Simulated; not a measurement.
AlZnNO in space group P3m1 (No. 156; Al on 1b, Zn on 1c, O on 1b, N on 1c), DFT-PBE with PAW potentials. The conduction-band minimum lies at Γ, with 1 equivalent valley. Second derivatives d²E/dk² of the lowest band at one valley (eV·Å²), along Cartesian directions:

```
direction  d²E/dk²
---------  -------
[100]        28.39
[010]        28.39
[001]        35.10
[110]        28.39
[101]        31.74
[011]        31.74
```

**Question.** Find the principal effective masses, the density-of-states mass and the conductivity mass.

**Answer.** Off-diagonal terms follow from H_xy = H[110] − (H_xx + H_yy)/2, and m*/mₑ = 7.620 eV·Å² over each eigenvalue: 0.22, 0.27, 0.27. One valley's DOS mass (m₁m₂m₃)^(1/3) = 0.25, conductivity mass 3/(Σ 1/mᵢ) = 0.25 mₑ.

**Question.** What effective density of states Nc follows at 300 K for parabolic valleys?

**Answer.** Nc = 2.509e19 × 1 × (0.25)^(3/2) ≈ 3.1e18 cm⁻³.

The start of the workflow was typed in or built on a structure type; neither database checked (COD, Materials Project) lists it. Whether it is the stable phase at ambient conditions was not checked. The PBE relaxation kept the symmetry of its start; its stability against distortions is not shown here.

Potentials: the earlier of the program's two PAW sets.

Edges and masses are those of Kohn–Sham bands, whose gap is no quasiparticle gap.
